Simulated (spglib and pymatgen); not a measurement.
Space group P3m1 (No. 156); a = b = 3.810 Å, c = 43.627 Å, α = β = 90.00°, γ = 120.00°

```json
[
 {"atom": "Zn", "site": "1a", "symmetry": "3m.", "x": "0.0000", "y": "0.0000", "z": "0.1429"},
 {"atom": "Zn", "site": "1c", "symmetry": "3m.", "x": "0.6667", "y": "0.3333", "z": "0.0715"},
 {"atom": "Zn", "site": "1a", "symmetry": "3m.", "x": "0.0000", "y": "0.0000", "z": "0.5714"},
 {"atom": "Zn", "site": "1a", "symmetry": "3m.", "x": "0.0000", "y": "0.0000", "z": "0.7857"},
 {"atom": "Zn", "site": "1b", "symmetry": "3m.", "x": "0.3333", "y": "0.6667", "z": "0.7143"},
 {"atom": "Zn", "site": "1b", "symmetry": "3m.", "x": "0.3333", "y": "0.6667", "z": "0.2857"},
 {"atom": "Zn", "site": "1c", "symmetry": "3m.", "x": "0.6667", "y": "0.3333", "z": "0.2144"},
 {"atom": "Zn", "site": "1c", "symmetry": "3m.", "x": "0.6667", "y": "0.3333", "z": "0.6430"},
 {"atom": "Zn", "site": "1b", "symmetry": "3m.", "x": "0.3333", "y": "0.6667", "z": "0.4286"},
 {"atom": "Zn", "site": "1a", "symmetry": "3m.", "x": "0.0000", "y": "0.0000", "z": "0.9286"},
 {"atom": "Zn", "site": "1c", "symmetry": "3m.", "x": "0.6667", "y": "0.3333", "z": "0.4999"},
 {"atom": "Zn", "site": "1a", "symmetry": "3m.", "x": "0.0000", "y": "0.0000", "z": "0.3572"},
 {"atom": "Zn", "site": "1b", "symmetry": "3m.", "x": "0.3333", "y": "0.6667", "z": "0.0001"},
 {"atom": "Zn", "site": "1b", "symmetry": "3m.", "x": "0.3333", "y": "0.6667", "z": "0.8572"},
 {"atom": "S", "site": "1b", "symmetry": "3m.", "x": "0.3333", "y": "0.6667", "z": "0.7678"},
 {"atom": "S", "site": "1a", "symmetry": "3m.", "x": "0.0000", "y": "0.0000", "z": "0.9822"},
 {"atom": "S", "site": "1a", "symmetry": "3m.", "x": "0.0000", "y": "0.0000", "z": "0.1965"},
 {"atom": "S", "site": "1c", "symmetry": "3m.", "x": "0.6667", "y": "0.3333", "z": "0.6964"},
 {"atom": "S", "site": "1b", "symmetry": "3m.", "x": "0.3333", "y": "0.6667", "z": "0.9107"},
 {"atom": "S", "site": "1b", "symmetry": "3m.", "x": "0.3333", "y": "0.6667", "z": "0.4821"},
 {"atom": "S", "site": "1a", "symmetry": "3m.", "x": "0.0000", "y": "0.0000", "z": "0.4108"},
 {"atom": "S", "site": "1b", "symmetry": "3m.", "x": "0.3333", "y": "0.6667", "z": "0.3392"},
 {"atom": "S", "site": "1c", "symmetry": "3m.", "x": "0.6667", "y": "0.3333", "z": "0.5534"},
 {"atom": "S", "site": "1a", "symmetry": "3m.", "x": "0.0000", "y": "0.0000", "z": "0.8393"},
 {"atom": "S", "site": "1b", "symmetry": "3m.", "x": "0.3333", "y": "0.6667", "z": "0.0536"},
 {"atom": "S", "site": "1c", "symmetry": "3m.", "x": "0.6667", "y": "0.3333", "z": "0.2678"},
 {"atom": "S", "site": "1a", "symmetry": "3m.", "x": "0.0000", "y": "0.0000", "z": "0.6250"},
 {"atom": "S", "site": "1c", "symmetry": "3m.", "x": "0.6667", "y": "0.3333", "z": "0.1250"}
]
```

### Question
Compute the powder pattern for neutron radiation (λ = 1.5401 Å).

### Answer
Simulated powder pattern, neutron, λ = 1.5401 Å (kinematic, ideal powder, no thermal factors, coherent scattering alone; the 30 strongest lines at most, above 1 %, up to 2θ = 90°):

```json
[
 {"2θ (°)": "27.31", "I/Imax (%)": "32", "hkl": "(1 0 -1 2)+(0 1 -1 2)"},
 {"2θ (°)": "27.70", "I/Imax (%)": "7.6", "hkl": "(0 1 -1 3)+(1 0 -1 3)"},
 {"2θ (°)": "28.23", "I/Imax (%)": "13", "hkl": "(1 0 -1 4)+(0 1 -1 4)"},
 {"2θ (°)": "28.61", "I/Imax (%)": "47", "hkl": "(0 0 0 14)"},
 {"2θ (°)": "28.90", "I/Imax (%)": "47", "hkl": "(0 1 -1 5)+(1 0 -1 5)"},
 {"2θ (°)": "30.63", "I/Imax (%)": "35", "hkl": "(1 0 -1 7)+(0 1 -1 7)"},
 {"2θ (°)": "32.80", "I/Imax (%)": "8.3", "hkl": "(0 1 -1 9)+(1 0 -1 9)"},
 {"2θ (°)": "42.99", "I/Imax (%)": "13", "hkl": "(1 0 -1 16)+(0 1 -1 16)"},
 {"2θ (°)": "46.44", "I/Imax (%)": "8.1", "hkl": "(1 0 -1 18)+(0 1 -1 18)"},
 {"2θ (°)": "47.69", "I/Imax (%)": "100", "hkl": "(1 1 -2 0)"},
 {"2θ (°)": "48.23", "I/Imax (%)": "37", "hkl": "(0 1 -1 19)+(1 0 -1 19)"},
 {"2θ (°)": "51.96", "I/Imax (%)": "49", "hkl": "(0 1 -1 21)+(1 0 -1 21)"},
 {"2θ (°)": "55.83", "I/Imax (%)": "9.0", "hkl": "(0 2 -2 2)+(2 0 -2 2)"},
 {"2θ (°)": "55.85", "I/Imax (%)": "17", "hkl": "(0 1 -1 23)+(1 0 -1 23)"},
 {"2θ (°)": "56.56", "I/Imax (%)": "84", "hkl": "(1 1 -2 14)"},
 {"2θ (°)": "56.73", "I/Imax (%)": "14", "hkl": "(2 0 -2 5)+(0 2 -2 5)"},
 {"2θ (°)": "57.75", "I/Imax (%)": "11", "hkl": "(0 2 -2 7)+(2 0 -2 7)"},
 {"2θ (°)": "70.17", "I/Imax (%)": "21", "hkl": "(2 0 -2 19)+(0 2 -2 19)"},
 {"2θ (°)": "73.18", "I/Imax (%)": "29", "hkl": "(2 0 -2 21)+(0 2 -2 21)"},
 {"2θ (°)": "76.42", "I/Imax (%)": "12", "hkl": "(2 1 -3 2)+(1 2 -3 2)"},
 {"2θ (°)": "76.43", "I/Imax (%)": "11", "hkl": "(2 0 -2 23)+(0 2 -2 23)"},
 {"2θ (°)": "77.19", "I/Imax (%)": "19", "hkl": "(1 2 -3 5)+(2 1 -3 5)"},
 {"2θ (°)": "77.73", "I/Imax (%)": "11", "hkl": "(0 1 -1 33)+(1 0 -1 33)"},
 {"2θ (°)": "78.07", "I/Imax (%)": "15", "hkl": "(2 1 -3 7)+(1 2 -3 7)"},
 {"2θ (°)": "79.36", "I/Imax (%)": "11", "hkl": "(1 1 -2 28)"},
 {"2θ (°)": "82.66", "I/Imax (%)": "25", "hkl": "(0 1 -1 35)+(1 0 -1 35)"},
 {"2θ (°)": "85.54", "I/Imax (%)": "9.4", "hkl": "(2 1 -3 16)+(1 2 -3 16)"},
 {"2θ (°)": "87.82", "I/Imax (%)": "16", "hkl": "(0 1 -1 37)+(1 0 -1 37)"},
 {"2θ (°)": "88.89", "I/Imax (%)": "43", "hkl": "(3 0 -3 0)"},
 {"2θ (°)": "89.29", "I/Imax (%)": "32", "hkl": "(1 2 -3 19)+(2 1 -3 19)"}
]
```

Coordinates from mp-557054 of the Materials Project (computed, not measured). By spglib and pymatgen, symprec 0.01 Å.
